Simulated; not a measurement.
**NaCI: forces and stress**

System: NaCI in a generated model structure, strained or displaced out of its symmetry, 6 atoms, 26.99 Å³ an atom.

```xyz
6
Lattice="-7.1251 0.1007 6.7539 -0.0985 3.4388 3.3288 -3.5805 3.5049 0.0324" Properties=species:S:1:pos:R:3 pbc="T T T"
Na   -2.3998    3.1824    3.1718
I    -4.0874    4.5061    4.3779
C    -7.6085    8.3631    8.0398
Na   -5.9624    3.2328    6.5488
I    -7.6500    4.5565    7.7549
C   -11.1710    8.4134   11.4167
```

Calculated by all-electron LAPW (development build of 0.2): PBE, scalar-relativistic, point nuclei, basis target 0.25 meV an atom. Sampling: 1×2×2 (shift 0.5, 0.5, 0.5) k-points, Fermi–Dirac smearing of 0.15 eV. No spin polarisation. Zone sampling is far from converged. Atoms are numbered as listed.

What forces and stress does this run give?


Forces in eV/Å:
```
Na1  1.843 -1.409 -1.296
I2  -1.635  0.968  0.701
C3  -0.208  0.441  0.595
Na4  1.843 -1.409 -1.296
I5  -1.635  0.968  0.701
C6  -0.208  0.441  0.595
```

Pressure 2.32 GPa; stress xx yy zz yz xz xy (GPa, compression positive): 7.10 1.34 -1.49 2.00 -3.54 -4.46.

Cost: the PBE single point behind this (6 atoms in its input) took 28 s (wall time) on one thread (processor not recorded). The command was `dft run in.yaml --backend cpu --pin off --plain --threads 1 --events-out e.ndjson --runs-dir o`. The host was shared, so the time is rough.
